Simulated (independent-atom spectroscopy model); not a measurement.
**X-ray reflectivity of Zr / GaN / InP**

Simulated: specular X-ray reflectivity by Parratt recursion with Névot-Croce roughness and Henke factors; no beam divergence or background; θ is the grazing angle of incidence, not 2θ. Photon energy 17479.3 eV; layers from the top.

```tsv
layer	density (g/cm³)	thickness (nm)	roughness of its top (nm)
Zr	6.23	6.24	0.85
GaN	5.26	36.3	0.8
InP	4.81	substrate	0.14
```

(θ (°), log₁₀ R): (0.060, -0.01), (0.070, -0.01), (0.080, -0.01), (0.090, -0.01), (0.100, -0.02), (0.110, -0.02), (0.120, -0.03), (0.130, -0.04), (0.140, -0.07), (0.150, -0.32), (0.160, -0.62), (0.170, -0.89), (0.180, -1.12), (0.190, -1.15), (0.200, -1.43), (0.210, -1.61), (0.220, -1.59), (0.230, -1.74), (0.240, -2.02), (0.250, -2.07), (0.260, -2.04), (0.270, -2.22), (0.280, -2.49), (0.290, -2.50), (0.300, -2.44), (0.310, -2.59), (0.320, -2.87), (0.330, -2.90), (0.340, -2.79), (0.350, -2.87), (0.360, -3.14), (0.370, -3.25), (0.380, -3.10), (0.390, -3.09), (0.400, -3.30), (0.410, -3.54), (0.420, -3.43), (0.430, -3.32), (0.440, -3.43), (0.450, -3.73), (0.460, -3.81), (0.470, -3.62), (0.480, -3.61), (0.490, -3.84), (0.500, -4.16), (0.510, -4.04), (0.520, -3.88), (0.530, -3.97), (0.540, -4.32), (0.550, -4.56), (0.560, -4.28), (0.570, -4.18), (0.580, -4.40), (0.590, -4.92), (0.600, -4.84), (0.610, -4.51), (0.620, -4.52), (0.630, -4.90), (0.640, -5.52), (0.650, -4.97)

The reflectivity stays below one half from 0.15° on. Away from its ends the grid shows 11 minima deeper than 0.02 in log₁₀ R, and log₁₀ R is -5.0 at 0.65°.
